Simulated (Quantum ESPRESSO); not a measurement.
```
MgZrF6
1.0
    0.00000     3.98801     3.98801
    3.98801     0.00000     3.98801
    3.98801     3.98801     0.00000
Mg Zr F
1 1 6
Direct
  0.50000   0.50000   0.50000
  0.00000   0.00000   0.00000
  0.74762   0.25238   0.25238
  0.25238   0.74762   0.74762
  0.25238   0.74762   0.25238
  0.74762   0.25238   0.74762
  0.25238   0.25238   0.74762
  0.74762   0.74762   0.25238
```
Geometry: a computed entry of the Materials Project; it was not checked against measured cells. It is MgZrF6 in Fm-3m; whether this form has been observed was not checked. Stability against distortions was not tested. Forces on the atoms reach 0.17 eV/Å at this level. The run has no spin polarisation.

A lattice sum over point charges, one formal value an element (Mg +2, Zr +4, F -1), with no Sternheimer factor, costs far less than a self-consistent run. Taken along the main axis of each site's self-consistent tensor, it gives:

```json
[
 {"site": "F (atoms 3, 4, 5, 6, 7, 8)", "V along that axis, point charges (a.u.)": "0.188"}
]
```

Question: How do the values of PBE PAW (JTH datasets; density from pw.x of a modified build of Quantum ESPRESSO, gradients reconstructed from it by a script) compare?

Answer: 
```
site  Vzz, PAW (a.u.)  PAW over point charges
----  ---------------  ----------------------
F               0.566                     3.0
```
  Cores are frozen. Against all-electron runs on small test molecules, this scheme's |Vzz| missed by −6 to +4 % (−29 % in KF) on F.
